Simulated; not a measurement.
Input:

Input:
```yaml
crystal:
  lattice:
    - [4.2522544997, 0.0, 0.0]
    - [0.0, 4.2522544997, 0.0]
    - [0.0, 0.0, 4.2522544997]
  atoms:
    - { symbol: In, position: [0.0, 0.0, 0.0] }
    - { symbol: Pt, position: [0.0, 0.5, 0.5] }
    - { symbol: Pt, position: [0.5, 0.0, 0.5] }
    - { symbol: Pt, position: [0.5, 0.5, 0.0] }
    - { symbol: C, position: [0.5, 0.5, 0.5] }
kpoints:
  mp_grid: { grid: [10, 10, 10] }
basis: { xc_grid: 2 }
hamiltonian:
  xc: pbe
  pseudopotentials: { kind: paw }
scf:
  occupations: { method: gaussian, width: 0.05 }
relax:
  f_tol: 0.01
  max_steps: 60
  cell: { stress_tol: 0.015 }
output: { eigenvalues: true }
```

Output (shortened):

```
Pseudopotential: In, paw, valence charge 13
Pseudopotential: Pt, paw, valence charge 18
Pseudopotential: C, paw, valence charge 4
Functional definition: PBE
Crystal: 5 atoms, lattice volume = 76.888 Å³
Basis set: ecut = 420 eV, 1503 PW (Γ), exchange–correlation on 60×60×60 points (8 copies of the dense FFT grid, shifted against one another)
Bands: 43, of which v1, the nominal top of the filled ones, is band 36 counted from 1 (35 counted from 0)
Symmetry: 48 space group operations
Space group: Pm-3m (ITA 221), of the structure as read, at distance tolerance 4.3e-5 Å
k-points: 56 of 1000
SCF iter   1: F=—  HF=-43416.599053 eV  |F-HF|=—  |Δ(HF+E_count)|=         —  Δρ=7.39e-3  dr2=4.30e-2  ethr=1.77e-3  ⟨swp⟩=6.4  Hψ=8680  notcnv=0  defer=4
preconditioner: auto → Resta (q_TF=auto, 2.692 Å⁻¹)
SCF iter   2: F=—  HF=-43416.593580 eV  |F-HF|=—  |Δ(HF+E_count)|=   5.47e-3  Δρ=4.05e-3  dr2=1.28e-2  ethr=6.05e-5  ⟨swp⟩=1.9  Hψ=3322  notcnv=0  defer=50
SCF iter   3: F=—  HF=-43416.591082 eV  |F-HF|=—  |Δ(HF+E_count)|=   2.50e-3  Δρ=6.32e-4  dr2=4.67e-4  ethr=1.81e-5  ⟨swp⟩=2.1  Hψ=2960  notcnv=0  defer=50
SCF iter   4: F=—  HF=-43416.590965 eV  |F-HF|=—  |Δ(HF+E_count)|=   1.17e-4  Δρ=1.76e-4  dr2=3.13e-5  ethr=6.58e-7  ⟨swp⟩=2.2  Hψ=3161  notcnv=0  defer=50
SCF iter   5: F=—  HF=-43416.590906 eV  |F-HF|=—  |Δ(HF+E_count)|=   5.83e-5  Δρ=2.79e-5  dr2=7.87e-7  ethr=4.40e-8  ⟨swp⟩=2.0  Hψ=3286  notcnv=0  defer=50
SCF iter   6: F=-43416.590906 eV  HF=-43416.590906 eV  |F-HF|=2.87e-8  |Δ(HF+E_count)|=   3.37e-8  Δρ=8.60e-6  dr2=6.98e-8  ethr=1.41e-10  ⟨swp⟩=8.4  Hψ=9783  notcnv=0
SCF 1 converged in 6 iterations: F = -43416.590906 eV  dr2 = 6.98e-8
relax step   1: F+E_penalty+E_count = -43416.59090639 eV  Δ(F+E_penalty+E_count) = +0.000e0 eV  max|allowed force component| = 0.0 eV/Å  Δτ_max = 0.0000 Å  P = -0.235 GPa  Ω = 76.888 Å³  (6 SCF iters, dr2 threshold 1.00e-7 eV, accepted)
Crystal: 5 atoms, lattice volume = 76.728 Å³
iter 1 solved again at ethr=1.33e-7 eV; its pass at ethr=3.10e-3 eV (dr2=9.47e-5 eV) is discarded
SCF iter   1: F=—  HF=-43416.591146 eV  |F-HF|=—  |Δ(HF+E_count)|=         —  Δρ=3.13e-4  dr2=9.63e-5  ethr=1.33e-7  ⟨swp⟩=2.2  Hψ=9967  notcnv=0
preconditioner: auto → Resta (q_TF=auto, 2.693 Å⁻¹)
SCF iter   2: F=—  HF=-43416.591090 eV  |F-HF|=—  |Δ(HF+E_count)|=   5.61e-5  Δρ=1.56e-4  dr2=2.44e-5  ethr=1.33e-7  ⟨swp⟩=1.4  Hψ=2453  notcnv=0
SCF iter   3: F=—  HF=-43416.591084 eV  |F-HF|=—  |Δ(HF+E_count)|=   5.94e-6  Δρ=1.93e-5  dr2=3.27e-7  ethr=3.44e-8  ⟨swp⟩=2.0  Hψ=3198  notcnv=0
iter 4 did not close the SCF: its close was put off for the readings that it lacked (scf_convergence_deferred on its scf_iter line)
SCF iter   4: F=-43416.591084 eV  HF=-43416.591084 eV  |F-HF|=3.91e-9  |Δ(HF+E_count)|=   5.67e-8  Δρ=4.32e-6  dr2=1.10e-8  ethr=4.60e-10  ⟨swp⟩=2.0  Hψ=3395  notcnv=0
iter 5 did not close the SCF: its close was put off for the readings that it lacked (scf_convergence_deferred on its scf_iter line)
SCF iter   5: F=-43416.591084 eV  HF=-43416.591084 eV  |F-HF|=2.69e-10  |Δ(HF+E_count)|=  3.35e-10  Δρ=7.46e-7  dr2=5.80e-10  ethr=1.55e-11  ⟨swp⟩=2.0  Hψ=3141  notcnv=0
SCF iter   6: F=-43416.591084 eV  HF=-43416.591084 eV  |F-HF|=1.46e-11  |Δ(HF+E_count)|=  2.18e-11  Δρ=1.40e-7  dr2=1.38e-11  ethr=1.00e-12  ⟨swp⟩=1.0  Hψ=5984  notcnv=0
SCF 2 converged in 6 iterations: F = -43416.591084 eV  dr2 = 1.38e-11
relax step   2: F+E_penalty+E_count = -43416.59108407 eV  Δ(F+E_penalty+E_count) = -1.777e-4 eV  max|allowed force component| = 0.0 eV/Å  Δτ_max = 0.0000 Å  P = +0.168 GPa  Ω = 76.728 Å³  energy of the carried Pulay correction = +1.442e-4 eV  (6 SCF iters, …
Crystal: 5 atoms, lattice volume = 76.795 Å³
iter 1 solved again at ethr=2.31e-8 eV; its pass at ethr=3.10e-3 eV (dr2=1.64e-5 eV) is discarded
SCF iter   1: F=—  HF=-43416.591103 eV  |F-HF|=—  |Δ(HF+E_count)|=         —  Δρ=1.30e-4  dr2=1.69e-5  ethr=2.31e-8  ⟨swp⟩=2.2  Hψ=9744  notcnv=0
preconditioner: auto → Resta (q_TF=auto, 2.693 Å⁻¹)
SCF iter   2: F=—  HF=-43416.591060 eV  |F-HF|=—  |Δ(HF+E_count)|=   4.32e-5  Δρ=6.48e-5  dr2=4.26e-6  ethr=2.31e-8  ⟨swp⟩=1.4  Hψ=2470  notcnv=0
iter 3 did not close the SCF: its close was put off for the readings that it lacked (scf_convergence_deferred on its scf_iter line)
SCF iter   3: F=-43416.591059 eV  HF=-43416.591059 eV  |F-HF|=3.85e-8  |Δ(HF+E_count)|=   1.03e-6  Δρ=8.04e-6  dr2=5.74e-8  ethr=6.00e-9  ⟨swp⟩=2.0  Hψ=3178  notcnv=0
iter 4 did not close the SCF: its close was put off for the readings that it lacked (scf_convergence_deferred on its scf_iter line)
SCF iter   4: F=-43416.591059 eV  HF=-43416.591059 eV  |F-HF|=6.18e-10  |Δ(HF+E_count)|=   1.04e-8  Δρ=1.76e-6  dr2=1.67e-9  ethr=8.08e-11  ⟨swp⟩=2.0  Hψ=3394  notcnv=0
iter 5 did not close the SCF: its close was put off for the readings that it lacked (scf_convergence_deferred on its scf_iter line)
SCF iter   5: F=-43416.591059 eV  HF=-43416.591059 eV  |F-HF|=6.55e-11  |Δ(HF+E_count)|=  2.18e-10  Δρ=2.75e-7  dr2=8.37e-11  ethr=2.36e-12  ⟨swp⟩=2.0  Hψ=3154  notcnv=0
SCF iter   6: F=-43416.591059 eV  HF=-43416.591059 eV  |F-HF|=1.46e-11  |Δ(HF+E_count)|=  2.18e-11  Δρ=4.76e-8  dr2=1.85e-12  ethr=1.00e-12  ⟨swp⟩=1.0  Hψ=5042  notcnv=0
SCF 3 converged in 6 iterations: F = -43416.591059 eV  dr2 = 1.85e-12
relax step   3: F+E_penalty+E_count = -43416.59105871 eV  Δ(F+E_penalty+E_count) = +2.537e-5 eV  max|allowed force component| = 0.0 eV/Å  Δτ_max = 0.0000 Å  P =  0.000 GPa  Ω = 76.795 Å³  energy of the carried Pulay correction = +8.398e-5 eV  (6 SCF iters, …
Crystal: 5 atoms, lattice volume = 76.795 Å³
iter 1 solved again at ethr=7.05e-8 eV; its pass at ethr=3.10e-3 eV (dr2=5.00e-5 eV) is discarded
SCF iter   1: F=—  HF=-43416.590984 eV  |F-HF|=—  |Δ(HF+E_count)|=         —  Δρ=6.07e-6  dr2=5.91e-9  ethr=7.05e-8  ⟨swp⟩=3.0  Hψ=14198  notcnv=0
preconditioner: auto → Resta (q_TF=auto, 2.693 Å⁻¹)
SCF iter   2: F=—  HF=-43416.590944 eV  |F-HF|=—  |Δ(HF+E_count)|=   4.07e-5  Δρ=2.87e-6  dr2=1.11e-9  ethr=8.32e-12  ⟨swp⟩=3.0  Hψ=5567  notcnv=0
SCF iter   3: F=—  HF=-43416.590944 eV  |F-HF|=—  |Δ(HF+E_count)|=  8.08e-10  Δρ=5.97e-7  dr2=4.42e-11  ethr=1.56e-12  ⟨swp⟩=2.1  Hψ=4230  notcnv=0
iter 4 did not close the SCF: its close was put off for the readings that it lacked (scf_convergence_deferred on its scf_iter line)
SCF iter   4: F=-43416.590944 eV  HF=-43416.590944 eV  |F-HF|=7.28e-12  |Δ(HF+E_count)|=  6.55e-11  Δρ=1.09e-7  dr2=2.83e-12  ethr=1.00e-12  ⟨swp⟩=1.0  Hψ=2408  notcnv=0
iter 5 did not close the SCF: its close was put off for the readings that it lacked (scf_convergence_deferred on its scf_iter line)
SCF iter   5: F=-43416.590944 eV  HF=-43416.590944 eV  |F-HF|=0.00e0  |Δ(HF+E_count)|=    0.00e0  Δρ=1.31e-8  dr2=4.37e-14  ethr=1.00e-12  ⟨swp⟩=1.0  Hψ=2408  notcnv=0
iter 6 did not close the SCF: its close was put off for the readings that it lacked (scf_convergence_deferred on its scf_iter line)
SCF iter   6: F=-43416.590944 eV  HF=-43416.590944 eV  |F-HF|=7.28e-12  |Δ(HF+E_count)|=  2.18e-11  Δρ=2.04e-9  dr2=1.99e-15  ethr=1.00e-12  ⟨swp⟩=1.0  Hψ=2408  notcnv=0
iter 7 did not close the SCF: its close was put off for the readings that it lacked (scf_convergence_deferred on its scf_iter line)
SCF iter   7: F=-43416.590944 eV  HF=-43416.590944 eV  |F-HF|=1.46e-11  |Δ(HF+E_count)|=  7.28e-12  Δρ=6.11e-10  dr2=3.93e-16  ethr=1.00e-12  ⟨swp⟩=1.0  Hψ=2408  notcnv=0
SCF iter   8: F=-43416.590944 eV  HF=-43416.590944 eV  |F-HF|=7.28e-12  |Δ(HF+E_count)|=  7.28e-12  Δρ=2.31e-10  dr2=2.46e-17  ethr=1.00e-12  ⟨swp⟩=1.2  Hψ=5053  notcnv=0
SCF 4 converged in 8 iterations: F = -43416.590944 eV  dr2 = 2.46e-17
relax step   4: F+E_penalty+E_count = -43416.59094377 eV  Δ(F+E_penalty+E_count) = +1.149e-4 eV  max|allowed force component| = 0.0 eV/Å  Δτ_max = 0.0000 Å  P = -0.001 GPa  Ω = 76.795 Å³  stress off target by 6.09e-4 GPa  SCF on the basis re-selected at this …
basis re-selected at this cell: Δ(F+E_penalty+E_count) = +1.149e-4 eV, ΔP =  0.000 GPa vs the last step
the relaxation is at rest under the 48 symmetry operations that the run kept from its start: a minimum is not shown …
SCF converged after 8 iterations
Stability not checked: this state was not tested for a lower state beside it, because too few of the mixer's solves of this state at the end of the SCF gave a …
Free energy (F): -43416.590944 eV
Harris-Foulkes:  -43416.590944 eV  (|F-HF|=7.28e-12)
Internal energy: -43416.589220 eV  (E = F + TS)
E sigma→0 (E₀):  -43416.590082 eV
Entropy (-TS):   -0.001724 eV (-0.345 meV/atom)
Fermi energy:    18.649196 eV
--- Per-component energies (eV) ---
  E_band       = -537.748464
  E_kinetic    = 2246.235125
  E_local      = -6299.731588  (includes V_loc(G=0)·N_el)
  E_nonlocal   = 996.504880
  E_hartree    = 2381.853701
  E_xc         = -1046.907388
  E_vxc        = -1065.280940  (∫ρ·V_xc dr)
  E_paw        = -32619.043874  (= ΣΔE_a)
  E_vpaw       = -1179.183936  (= ΣTr[D̂ρ^β])
  E_aug_tail   = 0.000592  (compensation charges beyond the density's cutoff)
  E_ewald      = -9075.500668
  E_smearing   = -0.001724  (= −TS)
  E_closure    =  0.000000  (closes the sum)
  Σ components = -43416.590944   (vs F -43416.590944, Δ=0.00e0)
  [band-id]    e_kinetic+e_local+e_nonlocal+2·e_hartree+e_vxc+e_vpaw+e_augmentation_tail = -537.748464   (vs E_band -537.748464, Δ=-3.30e-8)
--- Forces (eV/Å), atoms counted from 1 ---
  atom   1  In     0.00000000     0.00000000     0.00000000
  atom   2  Pt     0.00000000     0.00000000     0.00000000
  atom   3  Pt     0.00000000     0.00000000     0.00000000
  atom   4  Pt     0.00000000     0.00000000     0.00000000
  atom   5  C      0.00000000     0.00000000     0.00000000
  max |Σ_I F_I| component: 0.0 eV/Å
--- Stress (GPa, compression-positive) ---
       -0.000609       0.000000       0.000000
        0.000000      -0.000609       0.000000
        0.000000       0.000000      -0.000609
  P = ⅓ Tr σ = -0.0006 GPa (-0.006 kbar)
--- Band table (eV; the first three rows and the last of 56) ---
  k-point 0: bands = ["-79.9837", "-79.9734", "-79.9734", "-34.5580", "-34.5580", "-34.5580", "-34.1005", "-34.1005", "-34.1005", "-34.0927", "-34.0927", "-34.0927", "3.4981", "3.4981", "3.5199", "3.5199", "3.5199", "4.0637", "9.4979", "13.1894", "13.1894", …
  k-point 1: bands = ["-79.9835", "-79.9736", "-79.9734", "-34.5576", "-34.5576", "-34.5571", "-34.1016", "-34.1005", "-34.1005", "-34.0931", "-34.0931", "-34.0927", "3.5006", "3.5043", "3.5205", "3.5217", "3.5217", "4.1330", "9.5743", "13.1828", "13.1828", …
  k-point 2: bands = ["-79.9828", "-79.9743", "-79.9734", "-34.5563", "-34.5563", "-34.5548", "-34.1045", "-34.1008", "-34.1008", "-34.0942", "-34.0942", "-34.0929", "3.5069", "3.5204", "3.5221", "3.5265", "3.5265", "4.3268", "9.7882", "12.8633", "13.1690", …
  k-point 55: bands = ["-79.9768", "-79.9768", "-79.9768", "-34.6738", "-34.4847", "-34.4847", "-34.1579", "-34.1579", "-34.1579", "-34.0470", "-34.0470", "-34.0470", "3.4847", "3.4847", "3.4847", "3.5905", "3.5905", "7.1825", "9.9722", "9.9722", "9.9722", …
--- Relaxed structure (3 steps of the walk, 3 accepted, 1 SCFs on fresh bases) ---
  F+E_penalty+E_count = -43416.59094377 eV   max|allowed force component| = 0.0 eV/Å   (the final SCF, on the basis selected at the relaxed cell)
  cell:  # Å, volume = 76.7949 Å³
    - [4.250540341375871, 0.0, 0.0]
    - [0.0, 4.250540341375871, 0.0]
    - [0.0, 0.0, 4.250540341375871]
  atoms:
    - { symbol: In, position: [0.0, 0.0, 0.0] }
    - { symbol: Pt, position: [0.0, 0.5, 0.5] }
    - { symbol: Pt, position: [0.5, 0.0, 0.5] }
    - { symbol: Pt, position: [0.5, 0.5, 0.0] }
    - { symbol: C, position: [0.5, 0.5, 0.5] }
```

Cost: very roughly 29 core-seconds on shared cores.

The start of the workflow was typed in or built on a structure type; neither database checked (COD, Materials Project) lists it. Its standing as an ambient phase is unchecked. Symmetry was held in the PBE relaxation; its stability against distortions is not shown here. The run is not spin-polarised. Its formation energy is positive at this level, so the cell may be metastable or incomplete. Scalar-relativistic: spin–orbit coupling is off unless named, which matters more the heavier the elements.

Potentials: the later of the program's two PAW sets.

The program is a plane-wave DFT code.
